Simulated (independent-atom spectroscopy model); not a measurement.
## Rb₂P₃: photoelectron survey

Material: Rb₂P₃, density 2.759 g/cm³ (from a cell in the Crystallography Open Database). Simulated without chemical shifts from Dirac-Slater cross sections, dipole angular factors and TPP-2M paths; analyser transmission is flat. The TPP-2M gap parameter is set to 0, which shortens the paths if the solid is an insulator. The tabulated P 2p energy lies about 5 eV above that of elemental phosphorus, near the values of phosphates. At this photon energy non-dipole terms are ignored and TPP-2M is extrapolated. Listed are full shells bound by more than 14 eV, with kinetic energy above 150 eV and area above 1 % of the strongest (a doublet is listed only if both partners pass the cuts on binding and kinetic energy, and then whole if its stronger partner passes 1 %); Auger lines and the 2s levels of N, O and F are left out, and shallow levels are bands in real solids.

Conditions: photon energy 5414.7 eV, 45° between source and analyser.

```tsv
binding energy (eV)	assignment	relative intensity
15.3	Rb 4p3/2	1.9
16.3	Rb 4p1/2	1.1
30.5	Rb 4s	2.1
112.0	Rb 3d5/2	3.2
113.0	Rb 3d3/2	2.2
135.3	P 2p3/2	1.9
136.2	P 2p1/2	0.98
189.3	P 2s	7.9
239.1	Rb 3p3/2	18.3
248.7	Rb 3p1/2	10.0
326.7	Rb 3s	15.0
1804.0	Rb 2p3/2	100.0
1864.0	Rb 2p1/2	54.3
2065.0	Rb 2s	61.8
2145.5	P 1s	85.9
```
